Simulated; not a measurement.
Mg2Sn in space group Cmcm (No. 63; Mg on 4c, Mg on 4c, Sn on 4c) at seven volumes, DFT-PBEsol with PAW potentials, shape and atoms relaxed at each. One row is withheld.

```tsv
V (Å³/atom)	P (GPa)
20.616	5.27
21.295	3.22
21.975	1.48
22.655	0.00
23.334	-1.27
24.014	?
24.694	-3.25
```

Task: Fit the shown pressures and predict the withheld one.

Result: P = (3/2)B₀(x^(7/2) − x^(5/2))[1 + (3/4)(B′ − 4)(x − 1)] with x = (V₀/V)^(2/3). Least squares on the six rows gives V₀ = 22.653 Å³/atom, B₀ = 45.5 GPa, B′ = 4.37. At V = 24.014, x = 0.9619 and P = -2.34 GPa. The run itself gave -2.34 GPa.

The workflow started from a Materials Project entry (that database holds measured and hypothetical structures alike); the Crystallography Open Database copy checked does not list it. COD files the formula under space group No. 225, 227, so this cell is another polymorph or a model. Its standing as an ambient phase is unchecked. The cell was relaxed with PBEsol under the symmetry of its start; of distortions, only those at the zone centre were tested. Scalar-relativistic: spin–orbit coupling is off unless named, which matters more the heavier the elements.

Potentials: the later of the program's two PAW sets.
